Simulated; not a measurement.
Relaxed-ion elastic tensor of RbH (rock salt, Fm-3m) in GPa (Voigt order), plane-wave PAW PBEsol; density 2.76 g/cm³, 26.01 Å³ per atom.

```tsv
	1	2	3	4	5	6
1	28.2	4.6	4.6	0.0	0.0	0.0
2	4.6	28.2	4.6	0.0	0.0	0.0
3	4.6	4.6	28.2	0.0	0.0	0.0
4	0.0	0.0	0.0	7.7	0.0	0.0
5	0.0	0.0	0.0	0.0	7.7	0.0
6	0.0	0.0	0.0	0.0	0.0	7.7
```

Question: Is the crystal mechanically stable?

Answer: Yes: the smallest eigenvalue of C is 7.7 GPa.

Question: Work out the Voigt, Reuss and Hill averages.

Answer: K_V = 12.4, K_R = 12.4, K_H = 12.4; G_V = 9.3, G_R = 8.9, G_H = 9.1 GPa.

Question: Give Young's modulus, Poisson's ratio, Pugh's ratio and the universal anisotropy index.

Answer: E = 9KG/(3K + G) = 22.0 GPa; ν = 0.21; K/G = 1.37 (brittle by the Pugh limit of 1.75); A_U = 5G_V/G_R + K_V/K_R − 6 = 0.23.

Question: Estimate the sound speeds and the Debye temperature.

Answer: v_l = √((K + 4G/3)/ρ) = 2980 m/s, v_t = √(G/ρ) = 1820 m/s, mean 2010 m/s; Θ = (h/k)(3n/4πV)^(1/3) v_m = 202 K.

Question: Give the Zener ratio and Young's modulus along [100], [110] and [111].

Answer: A = 2C44/(C11 − C12) = 0.65; 1/E = S11 − 2(S11 − S12 − S44/2)Γ with Γ = 0, 1/4, 1/3 gives 26.9, 20.6, 19.1 GPa.

Question: Solve the Christoffel equation for the three sound speeds along [100], [110], [111].

Answer: Eigenvalues of C_ijkl n_j n_l equal ρv². In km/s, slowest first: [100] 1.67, 1.67, 3.19; [110] 1.67, 2.07, 2.95; [111] 1.94, 1.94, 2.86.

The workflow started from a Materials Project entry (that database holds measured and hypothetical structures alike); the Crystallography Open Database files this formula in space group No. 225, but the cells were not matched. Whether it is the stable phase at ambient conditions was not checked. The PBEsol relaxation kept the symmetry of its start; whether a distortion lowers the energy is not shown.

Potentials: the later of the program's two PAW sets.
